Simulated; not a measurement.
PaN2 in the fluorite structure

Computed with an electronic-structure code (plane waves, PAW, 420 eV cutoff): PBE, scalar-relativistic, collinear spin, 10×10×10 k-mesh, Gaussian smearing of 0.05 eV; PAW files: the program's generated set soft_2.

```cif
data_structure
_symmetry_space_group_name_H-M 'Fm-3m'
_symmetry_Int_Tables_number 225
_cell_length_a 5.8297
_cell_length_b 5.8297
_cell_length_c 5.8297
_cell_angle_alpha 90.000
_cell_angle_beta 90.000
_cell_angle_gamma 90.000
_cell_volume 198.13
loop_
_atom_site_label
_atom_site_type_symbol
_atom_site_symmetry_multiplicity
_atom_site_Wyckoff_symbol
_atom_site_fract_x
_atom_site_fract_y
_atom_site_fract_z
_atom_site_occupancy
Pa1 Pa 4 a 0.00000 0.00000 0.00000 1
N1 N 8 c 0.25000 0.75000 0.75000 1
```

The cell came from substitution into a structure type; no database entry of this phase was matched, which doesn't show that none exists.

Magnetic state: ferromagnetic, site spin moments N 0.36 μB.

The pressure at this geometry is -29.1 GPa.

Question: Which orbitals carry the states at the Fermi level, and how many states are there?

Answer: Within 0.1 eV of it: N 2p 73 %, Pa 5f 20 % (shares among the projected shells; no valence p shell of Pa is among them). The Fermi level sits on a steep edge: the density of states is 3.6, 2.4 and 1.8 states/eV per cell at −0.1, 0 and +0.1 eV.

Density of states (tetrahedra, averaged over 0.5 eV; states/eV per cell of 3 atoms; energy in eV from the Fermi level):

| E (eV) | DOS |
| --- | --- |
| -4.10 | 0.1 |
| -3.60 | 0.5 |
| -3.10 | 1.9 |
| -2.60 | 3.8 |
| -2.10 | 3.3 |
| -1.60 | 2.9 |
| -1.10 | 3.3 |
| -0.60 | 3.9 |
| -0.10 | 3.0 |
| 0.40 | 1.4 |
| 0.90 | 0.0 |
| 1.40 | 0.0 |
| 1.90 | 7.4 |
| 2.40 | 9.7 |
| 2.90 | 6.3 |
| 3.40 | 3.3 |
| 3.90 | 1.3 |
| 4.40 | 0.1 |

Spin–orbit coupling, which matters for such heavy elements, is left out. Site moments are of spin, integrated over atomic spheres. The moments were started parallel, and the real magnetic order may be another.

Time and hardware: the run behind this (3 atoms in its input, 2 SCF iterations) took 23 s of wall time on 2 threads (processor not recorded). The program was a development build.
